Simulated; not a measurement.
A run. Input:

Input:
```yaml
crystal:
  lattice:
    - [3.9298292348, 0.0, 0.0]
    - [-1.9649146174, 3.4033319498, 0.0]
    - [0.0, 0.0, 9.003054]
  atoms:
    - { symbol: Mg, position: [0.7198, 0.0, 0.6666666667] }
    - { symbol: Mg, position: [0.0, 0.7198, 0.3333333333] }
    - { symbol: Mg, position: [0.2802, 0.2802, 0.0] }
    - { symbol: S, position: [0.4889, 0.0, 0.1666666667] }
    - { symbol: S, position: [0.0, 0.4889, 0.8333333333] }
    - { symbol: S, position: [0.5111, 0.5111, 0.5] }
kpoints:
  mp_grid: { grid: [7, 7, 3] }
basis: { xc_grid: 2 }
hamiltonian:
  xc: pbe
  pseudopotentials: { kind: paw }
scf:
  occupations: { method: gaussian, width: 0.05 }
relax:
  f_tol: 0.02
  max_steps: 150
  cell: {}
output: { eigenvalues: true }
```

Output (shortened):

```
Pseudopotential: Mg, paw, valence charge 10
Pseudopotential: S, paw, valence charge 6
Functional definition: PBE
Crystal: 6 atoms, lattice volume = 120.411 Å³
Basis set: ecut = 420 eV, 2383 PW (Γ), exchange–correlation on 54×54×128 points (8 copies of the dense FFT grid, shifted against one another)
Bands: 30, of which v1, the nominal top of the filled ones, is band 24 counted from 1 (23 counted from 0)
Symmetry: 6 space group operations
Space group: P3221 (ITA 154), of the structure as read, at distance tolerance 4.9e-5 Å
k-points: 20 of 147 (time reversal used)
SCF 1 converged in 6 iterations: F = -8484.174664 eV  dr2 = 2.39e-8
relax step   1: F+E_penalty+E_count = -8484.17466378 eV  Δ(F+E_penalty+E_count) = +0.000e0 eV  max|allowed force component| = 2.097e0 eV/Å  Δτ_max = 0.0000 Å  P = +5.772 GPa  Ω = 120.411 Å³  (6 SCF iters, dr2 threshold 1.00e-7 eV, accepted)
Crystal: 6 atoms, lattice volume = 112.334 Å³
Basis set: ecut = 420 eV, 2215 PW (Γ), exchange–correlation on 54×54×128 points (8 copies of the dense FFT grid, shifted against one another)
SCF 2 converged in 6 iterations: F = -8485.251412 eV  dr2 = 5.34e-8
relax step   2: F+E_penalty+E_count = -8485.25141198 eV  Δ(F+E_penalty+E_count) = -1.077e0 eV  max|allowed force component| = 1.453e0 eV/Å  Δτ_max = 0.1860 Å  P = +3.635 GPa  Ω = 112.334 Å³  energy of the carried Pulay correction = +2.537e-4 eV  (6 SCF iters, …
Crystal: 6 atoms, lattice volume = 108.834 Å³
Basis set: ecut = 420 eV, 2131 PW (Γ), exchange–correlation on 54×54×128 points (8 copies of the dense FFT grid, shifted against one another)
SCF 3 converged in 6 iterations: F = -8485.857635 eV  dr2 = 6.40e-8
relax step   3: F+E_penalty+E_count = -8485.85763475 eV  Δ(F+E_penalty+E_count) = -6.062e-1 eV  max|allowed force component| = 8.619e-1 eV/Å  Δτ_max = 0.1948 Å  P = +1.808 GPa  Ω = 108.834 Å³  energy of the carried Pulay correction = +3.692e-4 eV  (6 SCF …
Crystal: 6 atoms, lattice volume = 106.558 Å³
Basis set: ecut = 420 eV, 2095 PW (Γ), exchange–correlation on 54×54×128 points (8 copies of the dense FFT grid, shifted against one another)
SCF 4 converged in 6 iterations: F = -8486.190413 eV  dr2 = 3.61e-8
relax step   4: F+E_penalty+E_count = -8486.19041323 eV  Δ(F+E_penalty+E_count) = -3.328e-1 eV  max|allowed force component| = 3.373e-1 eV/Å  Δτ_max = 0.2000 Å  P = +0.863 GPa  Ω = 106.558 Å³  energy of the carried Pulay correction = +4.463e-4 eV  (6 SCF …
Crystal: 6 atoms, lattice volume = 107.649 Å³
Basis set: ecut = 420 eV, 2119 PW (Γ), exchange–correlation on 54×54×128 points (8 copies of the dense FFT grid, shifted against one another)
SCF 5 converged in 5 iterations: F = -8486.245848 eV  dr2 = 2.00e-7
relax step   5: F+E_penalty+E_count = -8486.24584844 eV  Δ(F+E_penalty+E_count) = -5.544e-2 eV  max|allowed force component| = 3.773e-3 eV/Å  Δτ_max = 0.1158 Å  P = -0.252 GPa  Ω = 107.649 Å³  energy of the carried Pulay correction = +4.092e-4 eV  (5 SCF …
Crystal: 6 atoms, lattice volume = 107.254 Å³
SCF 6 converged in 4 iterations: F = -8486.246170 eV  dr2 = 1.21e-8
relax step   6: F+E_penalty+E_count = -8486.24616959 eV  Δ(F+E_penalty+E_count) = -3.212e-4 eV  max|allowed force component| = 5.588e-4 eV/Å  Δτ_max = 0.0019 Å  P = +0.018 GPa  Ω = 107.254 Å³  energy of the carried Pulay correction = +4.226e-4 eV  (4 SCF …
Crystal: 6 atoms, lattice volume = 107.254 Å³
Basis set: ecut = 420 eV, 2119 PW (Γ), exchange–correlation on 50×50×128 points (8 copies of the dense FFT grid, shifted against one another)
SCF 7 converged in 5 iterations: F = -8486.245771 eV  dr2 = 1.22e-11
relax step   7: F+E_penalty+E_count = -8486.24577122 eV  Δ(F+E_penalty+E_count) = +3.984e-4 eV  max|allowed force component| = 5.694e-4 eV/Å  Δτ_max = 0.0000 Å  P = +0.019 GPa  Ω = 107.254 Å³  stress off target by 2.03e-2 GPa  SCF on the basis re-selected at …
SCF converged after 5 iterations
Stability not checked: this state was not tested for a lower state beside it, because too few of the mixer's solves of this state at the end of the SCF gave a …
Free energy (F): -8486.245771 eV
Harris-Foulkes:  -8486.245771 eV  (|F-HF|=1.82e-11)
Internal energy: -8486.245771 eV  (E = F + TS)
E sigma→0 (E₀):  -8486.245771 eV
Fermi energy:    7.682809 eV
--- Per-component energies (eV) ---
  E_band       = -1003.483052
  E_kinetic    = 554.717402
  E_local      = -5020.189166  (includes V_loc(G=0)·N_el)
  E_nonlocal   = 370.169866
  E_hartree    = 1786.742751
  E_xc         = -382.722382
  E_vxc        = -380.423254  (∫ρ·V_xc dr)
  E_paw        = -2679.361550  (= ΣΔE_a)
  E_vpaw       = -101.243348  (= ΣTr[D̂ρ^β])
  E_aug_tail   = -0.000004  (compensation charges beyond the density's cutoff)
  E_ewald      = -3115.602688
  E_smearing   =  0.000000  (= −TS)
  E_closure    = 0.000000  (closes the sum)
  Σ components = -8486.245771   (vs F -8486.245771, Δ=0.00e0)
--- Forces (eV/Å), atoms counted from 1 ---
  atom   1  Mg    -0.00056935     0.00000000     0.00000000
  atom   2  Mg     0.00028468    -0.00049307     0.00000000
  atom   3  Mg     0.00028468     0.00049307     0.00000000
  atom   4  S     -0.00006043     0.00000000     0.00000000
  atom   5  S      0.00003021    -0.00005233     0.00000000
  atom   6  S      0.00003021     0.00005233     0.00000000
  max |Σ_I F_I| component: 0.0 eV/Å
--- Stress (GPa, compression-positive) ---
        0.020302       0.000000       0.000000
        0.000000       0.020302       0.000000
        0.000000       0.000000       0.017775
  P = ⅓ Tr σ = 0.0195 GPa (0.195 kbar)
--- Band table (eV; the first three rows and the last of 20) ---
  k-point 0: bands = ["-68.5351", "-68.5349", "-68.5349", "-35.2913", "-35.2913", "-35.2873", "-35.2873", "-35.2873", "-35.2873", "-35.2868", "-35.2867", "-35.2867", "-6.3644", "-5.4840", "-5.4840", "2.4387", "2.4387", "5.7690", "5.7691", "5.7691", "5.7692", …
  k-point 1: bands = ["-68.5351", "-68.5350", "-68.5348", "-35.2927", "-35.2893", "-35.2875", "-35.2875", "-35.2875", "-35.2870", "-35.2870", "-35.2868", "-35.2868", "-6.2467", "-5.9206", "-5.1418", "1.5882", "3.8300", "5.3620", "5.6583", "5.6583", "5.9549", …
  k-point 2: bands = ["-68.5351", "-68.5349", "-68.5349", "-35.2912", "-35.2912", "-35.2882", "-35.2878", "-35.2877", "-35.2877", "-35.2873", "-35.2869", "-35.2869", "-6.1928", "-5.3646", "-5.3619", "2.5479", "2.5522", "4.7905", "5.1145", "5.2060", "5.3864", …
  k-point 19: bands = ["-68.5348", "-68.5348", "-68.5347", "-35.2916", "-35.2915", "-35.2908", "-35.2905", "-35.2894", "-35.2894", "-35.2888", "-35.2883", "-35.2881", "-4.9396", "-4.8634", "-4.7229", "2.2194", "2.3004", "2.8950", "3.0087", "3.8256", "3.8271", …
--- Relaxed structure (6 steps of the walk, 6 accepted, 1 SCFs on fresh bases) ---
  F+E_penalty+E_count = -8486.24577122 eV   max|allowed force component| = 5.694e-4 eV/Å   (the final SCF, on the basis selected at the relaxed cell)
  cell:  # Å, volume = 107.2537 Å³
    - [3.6978502414609715, 0.0, 7.713927444381379e-18]
    - [-1.8489251207304858, 3.2024322484956214, -2.860891742964097e-18]
    - [1.7672245073547618e-17, 2.6349735932448705e-18, 9.056974668245305]
  atoms:
    - { symbol: Mg, position: [0.666722257394363, 0.0, 0.6666666666666666] }
    - { symbol: Mg, position: [-5.724130492720019e-17, 0.6667222573943629, 0.3333333333333333] }
    - { symbol: Mg, position: [0.3332777426056369, 0.3332777426056369, -5.281823266258555e-19] }
    - { symbol: S, position: [0.6666510711496075, 0.0, 0.16666666666666666] }
    - { symbol: S, position: [5.118576699140194e-17, 0.6666510711496076, 0.8333333333333333] }
    - { symbol: S, position: [0.33334892885039236, 0.3333489288503924, 0.5] }
```

Cost: roughly 55 core-seconds on shared cores.

Space group Fm-3m (rock salt). The PBE relaxation started from a hypothetical cinnabar-type cell (P3221) and rose to this higher symmetry.

Potentials: the later of the program's two PAW sets.

The program is a plane-wave DFT code.
